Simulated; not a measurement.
Tb:
```
Tb
1.0
    3.44042     0.00000     0.00000
   -1.72021     2.97949     0.00000
    0.00000     0.00000    16.79284
Tb
6
Direct
  0.66667   0.33333   0.91659
  0.33333   0.66667   0.08341
  0.33333   0.66667   0.41659
  0.66667   0.33333   0.58341
  0.00000   0.00000   0.25000
  0.00000   0.00000   0.75000
```
The run started spin-polarised and ended ferrimagnetic, with the first four Tb atoms antiparallel to the last two.

Relaxed with PBEsol in a plane-wave PAW code. Indices refer to the conventional cell of P6_3/mmc, a = b = 3.440 Å, c = 16.793 Å, α = β = 90.00°, γ = 120.00°.

Q: Simulate the powder diffraction pattern (Ag Kα, λ = 0.560885 Å; lines above 1 %) up to 2θ = 30°.

A: Simulated powder pattern, Ag Kα, λ = 0.560885 Å (kinematic, ideal powder, no thermal factors, no anomalous dispersion; the 30 strongest lines at most, above 1 %, up to 2θ = 30°):

```tsv
2θ (°)	d (Å)	I/Imax (%)	hkl
10.97	2.934	33	(1 0 -1 1)
11.46	2.808	88	(1 0 -1 2)
11.50	2.799	58	(0006)
12.24	2.630	100	(1 0 -1 3)
13.26	2.430	62	(1 0 -1 4)
14.46	2.229	16	(1 0 -1 5)
17.26	1.869	10	(1 0 -1 7)
18.77	1.720	48	(1 1 -2 0)
18.81	1.716	24	(1 0 -1 8)
20.43	1.581	25	(1 0 -1 9)
21.79	1.484	5.2	(2 0 -2 1)
22.04	1.467	15	(2 0 -2 2)
22.06	1.466	60	(1 1 -2 6)
22.10	1.463	15	(1 0 -1 10)
22.47	1.440	19	(2 0 -2 3)
23.04	1.404	13	(2 0 -2 4)
23.12	1.399	8.6	(0 0 0 12)
23.77	1.362	3.9	(2 0 -2 5)
23.82	1.359	3.9	(1 0 -1 11)
25.61	1.266	3.2	(2 0 -2 7)
26.69	1.215	8.3	(2 0 -2 8)
27.38	1.185	2.6	(1 0 -1 13)
27.88	1.164	9.6	(2 0 -2 9)
28.91	1.124	4.3	(2 1 -3 1)
29.10	1.116	13	(2 1 -3 2)
29.15	1.114	6.3	(2 0 -2 10)
29.20	1.113	6.2	(1 0 -1 14)
29.43	1.104	16	(2 1 -3 3)
29.88	1.088	12	(2 1 -3 4)
29.94	1.086	23	(1 1 -2 12)
```

The first step of the workflow began from a Materials Project structure, measured or hypothetical. Its sites differ from those of the usual phase in this space group: another stacking or structure type. Symmetry was held in the PBEsol relaxation, and the spin order keeps the full space group; the structure's stability against distortions is not shown here. The final state is ferrimagnetic, the only order run, not a proven ground state. Caveat: open 4f shells can settle in a state that is not the lowest. The program gave a warning on the electronic state, which may not be the lowest. No Hubbard U is applied. Axis ratios of metals converge slowly with the k-mesh, so a and c are less sure than the volume. Spin–orbit coupling is left out wherever it is not named.

Potentials: the later of the program's two PAW sets.
